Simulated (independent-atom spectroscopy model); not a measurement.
Simulated ion backscattering from a thin film (Rutherford cross sections with L'Ecuyer screening, mean atomic weights, no energy loss or resonances); ideal resolution, and atoms about as light as the ion give no peak. Conditions: 0.2 MeV ¹H ions, scattering angle 170°.

Problem. Which composition gives this spectrum?

| energy (keV) | relative intensity |
| --- | --- |
| 173.4 | 10.4 |
| 192.2 | 100.0 |
| 194.4 | 85.4 |

In this model the signal per atom, relative to the largest, is 0.0610 for the peak at 173.4, 0.586 for the peak at 192.2, 1.00 for the peak at 194.4.

A. CeSi₂Ru₃
B. CeSiRu
C. CeSi₂Ru₂
D. CeSi₃Ru

Solution. C. Assignments: 173.4 Si, 192.2 Ru, 194.4 Ce. Intensity over signal per atom gives Si 10.4/0.0610 ≈ 170, Ru 100.0/0.586 ≈ 170, Ce 85.4/1.00 ≈ 85, in the ratio 2 : 2 : 1.
